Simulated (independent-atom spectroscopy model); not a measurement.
Calculated: angle-resolved photoelectron peak ratio of a uniform film on a substrate, with effective attenuation lengths from TPP-2M inelastic mean free paths (nominal band gaps) corrected for elastic scattering by the single-scattering albedo, Dirac-Hartree-Slater cross sections, magic-angle geometry in the dipole approximation. Angles are from the surface normal. Film GaP (3.98 g/cm³) on Al₂O₃ (3.95 g/cm³), photon energy 9251.7 eV, peaks P 1s (film) and Al 1s (substrate).

Attenuation lengths: 10.7 nm for the film peak in the film, 11.5 nm for the substrate peak in the film and 12.7 nm in the substrate.

Problem. The model is R = R∞·[1 − exp(−d/(L_f cos θ))]/exp(−d/(L_s cos θ)), with L_f and L_s the lengths of the film and substrate peaks in the film, and R∞ = 0.7573 the ratio of the two bulk signals. How thick is the film?

```tsv
emission angle (°)	film/substrate ratio
0	0.0721
10	0.0733
20	0.0770
30	0.0838
40	0.0953
45	0.104
50	0.115
55	0.130
```

Solution. d = 0.98 nm. At normal emission 1 − exp(−d/L_f) = 0.0875 and exp(−d/L_s) = 0.918, which gives R ≈ 0.0721.
